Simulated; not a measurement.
According to PBE in a plane-wave PAW code, LaNiO$_{3}$ in the trigonal phase (R-3c; La on 6a, Ni on 6b, O on 18e) relaxes to a = 5.505 Å, c = 13.109 Å. Ni has 6 nearest neighbours from 1.95 Å (octahedral). Against the elements it lies at -2.13 eV/atom, with no fitted shifts.

Electronic character: metallic (no gap). The magnetic state found is ferromagnetic. The net moment is 0.09 μB per atom.

The first step of the workflow began from a Materials Project structure, measured or hypothetical; the Crystallography Open Database files this formula in space group No. 167, but the cells were not matched. Its standing as an ambient phase is unchecked. The PBE relaxation kept the symmetry of its start; whether a distortion lowers the energy is not shown. The final state is ferromagnetic, the only order run, not a proven ground state. No Hubbard U is applied. The compound may be a true metal, but semilocal functionals without U, or a wrong spin order, can also close a gap. The references are the lowest solids computed at this level, not always the standard phases (solids in place of the gases). Spin–orbit coupling is left out wherever it is not named.

Potentials: the later of the program's two PAW sets.
